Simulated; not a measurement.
Property card for Pr2SiRh3

Pr$_{2}$SiRh$_{3}$:
```yaml
crystal:
  lattice:
    - [2.81753, 1.62670, 3.90405]
    - [-2.81753, 1.62670, 3.90405]
    - [0.00000, -3.25340, 3.90405]
  atoms:
    - { symbol: Pr, position: [0.63202, 0.63202, 0.63202] }
    - { symbol: Pr, position: [0.36798, 0.36798, 0.36798] }
    - { symbol: Si, position: [0.00000, 0.00000, 0.00000] }
    - { symbol: Rh, position: [0.00000, 0.00000, 0.50000] }
    - { symbol: Rh, position: [0.50000, 0.00000, 0.00000] }
    - { symbol: Rh, position: [0.00000, 0.50000, 0.00000] }
```

Space group R-3m (No. 166); conventional cell a = b = 5.6351 Å, c = 11.7122 Å, α = β = 90.00°, γ = 120.00°.

Method: r²SCAN (plane waves, PAW). Structure relaxed to zero pressure with the same functional. Other levels are named where they apply.

### Cell and energy

```json
{
 "volume_per_atom": "17.89 Å³",
 "density": "9.57 g/cm³"
}
```

### Electronic structure

```json
{
  "electronic_character": "metallic (no gap)",
  "Density of states at the Fermi level": "0.54 states/eV per atom (mean over ±0.08 eV)"
}
```

### Magnetism

```json
{
 "magnetic_order": "ferromagnetic",
 "net_moment": "0.70 μB per atom"
}
```

The first step of the workflow began from a Materials Project structure, measured or hypothetical; the Crystallography Open Database copy checked does not list it. Whether it is the stable phase at ambient conditions was not checked. Symmetry was held in the r²SCAN relaxation; whether a distortion lowers the energy is not shown. The run started spin-polarised and ended ferromagnetic, the only order run, not a proven ground state. Caveat: open 4f shells can settle in a state that is not the lowest. Other orbital occupations within this spin state were not tried. No Hubbard U is applied. Spin–orbit coupling is left out wherever it is not named.

Potentials: the later of the program's two PAW sets.
